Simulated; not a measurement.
## Cu₃I: settings compared

Input:

```yaml
crystal:
  lattice:
    - [4.192403, 0.0, 0.0]
    - [0.0, 4.192403, 0.0]
    - [0.0, 0.0, 4.192403]
  atoms:
    - { symbol: I, position: [0.0, 0.0, 0.0] }
    - { symbol: Cu, position: [0.0, 0.5, 0.5] }
    - { symbol: Cu, position: [0.5, 0.0, 0.5] }
    - { symbol: Cu, position: [0.5, 0.5, 0.0] }
  symmetry: { tolerance: 0.0003 }
kpoints:
  mp_grid: { grid: [4, 4, 4], shift: [0, 0, 0] }
magnetization:
  spin_polarized: false
scf:
  occupations: { method: fermi_dirac }
hamiltonian:
  pseudopotentials: { kind: paw }
  xc: pbe
basis:
  ecutwfc: 420
output:
  forces: true
  stress: true
  eigenvalues: true
```

Run with:

```bash
dft run input.yaml --threads 1 --pin off --max-ram 2560MiB --backend cpu --events-out ev --progress --plain --runs-dir out
```

Origin of the cell: a known structure type with other elements, at an estimated volume, so it need not be a known compound.

The smearing width isn't typed, so it takes its default of 0.1 eV.

Output of this run (shortened):

```
SCF iter   1: F=—  HF=-27386.123104 eV  Δρ=2.06e-3  dr2=1.23e-3  defer=5
SCF iter   2: F=—  HF=-27386.122284 eV  Δρ=1.14e-3  dr2=4.49e-4  defer=5
SCF iter   3: F=—  HF=-27386.122171 eV  Δρ=2.15e-4  dr2=4.49e-5  defer=5
SCF iter   4: F=—  HF=-27386.122215 eV  Δρ=1.07e-4  dr2=9.56e-6  defer=5
SCF iter   5: F=—  HF=-27386.122216 eV  Δρ=2.85e-5  dr2=8.62e-7  defer=5
SCF iter   6: F=—  HF=-27386.122216 eV  Δρ=9.14e-6  dr2=1.14e-7  defer=5
SCF iter   7: F=-27386.122216 eV  HF=-27386.122216 eV  Δρ=8.74e-6  dr2=4.24e-8
SCF 1 converged in 7 iterations: F = -27386.122216 eV  dr2 = 4.24e-8
SCF converged after 7 iterations
Free energy (F): -27386.122216 eV
Harris-Foulkes:  -27386.122216 eV  (|F-HF|=4.26e-8)
Internal energy: -27386.071548 eV  (E = F + TS)
E sigma→0 (E₀):  -27386.096882 eV
Entropy (-TS):   -0.050667 eV (-12.667 meV/atom)
Fermi energy:    12.785335 eV
--- Per-component energies (eV) ---
  E_band       = -1602.391320
  E_kinetic    = 1086.265710
  E_local      = -15627.160128  (includes V_loc(G=0)·N_el)
  E_nonlocal   = 1108.049366
  E_hartree    = 7058.721589
  E_xc         = -390.137156
  E_vxc        = -466.337980  (∫ρ·V_xc dr)
  E_paw        = -9830.946041  (= ΣΔE_a)
  E_vpaw       = -1820.680723  (= ΣTr[D̂ρ^β])
  E_aug_tail   = 0.000839  (compensation charges beyond the density's cutoff)
  E_ewald      = -10790.865727
  E_smearing   = -0.050667  (= −TS)
  Σ components = -27386.122216   (vs F -27386.122216, Δ=0.00e0)
--- Forces (eV/Å), atoms counted from 1 ---
  atom   1  I     -0.000000     0.000000    -0.000000
  atom   2  Cu     0.000000    -0.000000    -0.000000
  atom   3  Cu     0.000000    -0.000000    -0.000000
  atom   4  Cu     0.000000    -0.000000    -0.000000
  max |Σ_I F_I| component: 0.0 eV/Å
--- Stress (GPa, compression-positive) ---
       -5.417433       0.000000       0.000000
        0.000000      -5.417433       0.000000
        0.000000       0.000000      -5.417433
  P = ⅓ Tr σ = -5.4174 GPa (-54.174 kbar)
```

The same input was run again with these changes:

1. `scf.occupations.width` default → 0.3
2. `scf.occupations.method` fermi_dirac → tetrahedron
3. `kpoints.mp_grid.grid` [4, 4, 4] → [5, 5, 5]; `basis.xc_grid` default → 4
4. `basis.ecutwfc` 420 → "400 K"; `scf.max_iter` default → 100

| run | end | SCF iterations | P (GPa) | max force component (eV/Å) | moment (μB) | ΔE(σ→0) (meV/atom) |
| --- | --- | --- | --- | --- | --- | --- |
| base | converged | 7 | -5.42 | 0.000 | – | 0 |
| 1 | converged | 7 | -5.49 | 0.000 | – | 0.43 |
| 2 | converged | 8 | -5.45 | 0.000 | – | -0.19 |
| 3 | converged | 7 | -6.09 | 0.000 | – | -2.15 |
| 4 | input refused | 0 | – | – | – | – |

Energies are compared only where functional, datasets, charge and starting cell are the same.


Run 1: wide smearing.
Run 2: forces and stress under tetrahedra may miss the slope of the energy.

Time of the base run: 2 s of wall time on 1 CPU thread(s) of a shared host, from the program's own first density.
